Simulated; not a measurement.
**Question.** Each is relaxed and computed with plane-wave PAW r²SCAN. Which is the only metal?
(A) Cs2NaFeF6, Fm-3m (Cs on 8c, Na on 4b, Fe on 4a, F on 24e)
(B) FeB2, P6/mmm (B on 2d, Fe on 1a)
(C) BiB, zinc blende
(D) K2NaFeF6, Fm-3m (K on 8c, Na on 4b, Fe on 4a, F on 24e)

**Answer.** B, FeB2, P6/mmm (B on 2d, Fe on 1a). FeB2: metal; Cs2NaFeF6: gap 2.86 eV (direct); BiB: gap 0.39 eV (direct); K2NaFeF6: gap 2.79 eV. Spin orders computed, not proven ground states: FeB2, P6/mmm (B on 2d, Fe on 1a) ferromagnetic; Cs2NaFeF6, Fm-3m (Cs on 8c, Na on 4b, Fe on 4a, F on 24e) ferromagnetic; K2NaFeF6, Fm-3m (K on 8c, Na on 4b, Fe on 4a, F on 24e) ferromagnetic. Constructed cells (a structure type filled with these elements, in neither database checked): BiB, zinc blende. Standing as an ambient phase not checked: FeB2, P6/mmm (B on 2d, Fe on 1a); Cs2NaFeF6, Fm-3m (Cs on 8c, Na on 4b, Fe on 4a, F on 24e); K2NaFeF6, Fm-3m (K on 8c, Na on 4b, Fe on 4a, F on 24e). All cells were relaxed under the symmetry of their starts (and spin orders); stability against distortions was not tested throughout. No Hubbard U is applied. Spin–orbit coupling is left out wherever it is not named.

Potentials: the later of the program's two PAW sets.
